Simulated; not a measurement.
ZrH2 in space group I4/mmm (No. 139; H on 4d, Zr on 2a) at seven volumes, PBE in a plane-wave PAW code, shape and atoms relaxed at each. One row is withheld.

| V (Å³/atom) | P (GPa) |
|---|---|
| 8.370 | 14.61 |
| 8.646 | 9.05 |
| 8.922 | 4.23 |
| 9.198 | 0.00 |
| 9.474 | ? |
| 9.750 | -6.84 |
| 10.026 | -9.59 |

**Question.** Fit the shown pressures and predict the withheld one.

**Answer.** P = (3/2)B₀(x^(7/2) − x^(5/2))[1 + (3/4)(B′ − 4)(x − 1)] with x = (V₀/V)^(2/3). Least squares on the six rows gives V₀ = 9.199 Å³/atom, B₀ = 130 GPa, B′ = 3.63. At V = 9.474, x = 0.9806 and P = -3.63 GPa. The run itself gave -3.67 GPa.

The workflow started from an entry of the Crystallography Open Database (COD). Whether it is the stable phase at ambient conditions was not checked. The PBE relaxation kept the symmetry of its start; its stability against distortions is not shown here. The run is not spin-polarised.

Potentials: the later of the program's two PAW sets.
